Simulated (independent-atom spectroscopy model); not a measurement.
**Ion backscattering of PrSm₃S₄**

Material: PrSm₃S₄, density 6.463 g/cm³ (from a DFT-relaxed cell). Calculated for a thin film: kinematic factor at the mean atomic weight, Rutherford cross section in the laboratory frame with L'Ecuyer screening, area = atoms × cross section. Energy loss, isotope splitting and nuclear resonances are left out, resolution is ideal, and atoms about as light as the ion give no peak.

Input settings:

```yaml
task: "rbs"
elements: ["Pr", "Sm", "S"]
counts: [1, 3, 4]
density: 6.463   # g/cm^3
ion: "He"
ion_energy: 1.0   # MeV
scattering_angle: 160   # deg
```

Conditions: 1 MeV ⁴He ions, scattering angle 160°.

```
energy (keV)  assignment  relative intensity  kinematic factor  cross section (b/sr)
         615           S                 8.8            0.6145                  1.36
         896          Pr                30.2            0.8956                  18.7
         902          Sm               100.0            0.9019                  20.6
```

Question: How do the shares of the listed intensity compare with the atomic fractions?

Answer: Sm: 71.9 % of the intensity, 37.5 % of the atoms; Pr: 21.7 % of the intensity, 12.5 % of the atoms; S: 6.3 % of the intensity, 50.0 % of the atoms. The Rutherford cross section grows roughly as Z².
